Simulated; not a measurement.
A generator proposed this cell of Li3PrSb2.

```
Li Pr Sb
1.0
     6.31094    0.00000    0.00000
    -3.15547    5.46544    0.00000
     0.00000    0.00000    3.45695
Li Pr Sb
3 1 2
Cartesian
  3.1555 0.0000 1.7285
  1.5777 2.7327 1.7285
  -1.5777 2.7327 1.7285
  0.0000 0.0000 0.0000
  0.0000 3.6436 0.0000
  3.1555 1.8218 0.0000
```

All numbers below come from an electronic-structure code, DFT PBE, scalar-relativistic, plane waves, PAW, and for the lanthanide a 4f-in-core norm-conserving potential. Plane waves to 660 eV, a k mesh through Γ of 3×3×6 on the computed 6-atom cell and Gaussian smearing (0.10 eV); no spin polarisation.

Energies over the elements count from the elements' standard structures at the same level, with no fitted energy shifts.

Task: Estimate its pressure, forces and energy as it stands.

Result: The pressure is 8.9 GPa (the mean over three directions, positive in compression), the largest force is 0.00 eV/Å (symmetry fixes the atoms), and the energy is −0.24 eV/atom against the elements. The shortest distance is 2.51 Å.

Task: How much does it gain on relaxing, and where does it end?

Result: Relaxing gains about 0.29 eV/atom (the start's value is from the coarse mesh, so the gain is rough) in 15 ionic steps and ends at −0.53 eV/atom on the finer mesh. The symmetry stays P6/mmm (No. 191). The volume per atom grows by 15.6 %, from 19.9 to 23.0 Å³. The shortest distance goes from 2.51 Å (Li–Sb) to 2.83 Å (Li–Sb). The ratio c/a of the conventional cell changes by a factor of 1.38. Conventional cell: a = 5.949 Å, c = 4.497 Å. Around Li lie 4 Sb at 2.83 Å, 4 Li at 2.97 Å and 4 Pr at 3.73 Å; around Pr lie 6 Sb at 3.43 Å and 12 Li at 3.73 Å; around Sb lie 6 Li at 2.83 Å, 3 Pr at 3.43 Å and 3 Sb at 3.43 Å.

The last run used a 6×6×8 mesh (in the run's order of axes) for its 6-atom cell and Gaussian smearing of 0.10 eV. These runs have no spin–orbit coupling, which can matter for Sb. The relaxation can't lower the symmetry of the start. Symmetry constrained the relaxation, so the result can be a saddle point.

The lanthanide is trivalent by construction, without f bands, f moments or other valences. The reference runs of the other elements, and any phases without the lanthanide, used 420 eV, which shifts energies against them by under 10 meV/atom. The lanthanide's reference is the lowest of its hcp, dhcp and fcc cells.

Wall times with 6 atoms in the input, where recorded: PBE single point, 4.2 s; PBE cell relaxation (2 runs), 42 to 63 s each. They ran on one thread of Arm Neoverse V2. Launch command: `dft run input.yaml --threads 1 --pin off --max-ram 2560MiB --backend cpu --events-out ev --progress --plain --runs-dir out`. Each time covers all that its run computed. The hosts were shared with other jobs. The program was a development build.
